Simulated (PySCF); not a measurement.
## Data sheet of HSSi+ (SMILES [Si]=[SH+])

| quantity | value | level | conditions |
|---|---|---|---|
| highest occupied level | -15.81 eV | M06-2X/def2-TZVPD, PySCF | [1] |
| highest occupied level | -15.80 eV | M06-2X/def2-TZVPD, PySCF | [2] |
| highest occupied level | -13.71 eV | PBE/def2-TZVPD, PySCF | [2] |
| highest occupied level | -13.71 eV | PBE/def2-TZVPD, PySCF | [1] |
| highest occupied level | -17.08 eV | ωB97X/def2-TZVPD, PySCF | [2] |
| mean static polarisability | 39.6 bohr³ | M06-2X/def2-TZVPD, PySCF | [2] |
| mean static polarisability | 39.3 bohr³ | M06-2X/def2-TZVPD, PySCF | [1] |
| mean static polarisability | 40.0 bohr³ | PBE/def2-TZVPD, PySCF | [1] |
| mean static polarisability | 40.3 bohr³ | PBE/def2-TZVPD, PySCF | [2] |
| mean static polarisability | 39.7 bohr³ | ωB97X/def2-TZVPD, PySCF | [2] |
| orbital gap | 7.20 eV | M06-2X/def2-TZVPD, PySCF | [1] |
| orbital gap | 7.15 eV | M06-2X/def2-TZVPD, PySCF | [2] |
| orbital gap | 3.22 eV | PBE/def2-TZVPD, PySCF | [2] |
| orbital gap | 3.26 eV | PBE/def2-TZVPD, PySCF | [1] |
| orbital gap | 9.70 eV | ωB97X/def2-TZVPD, PySCF | [2] |

[1] gas phase, geometry PBE0-D3(BJ)/def2-TZVP. [2] gas phase, geometry B3LYP-D3(BJ)/def2-TZVP.

Each value carries the errors of the level beside it; levels differ from row to row.
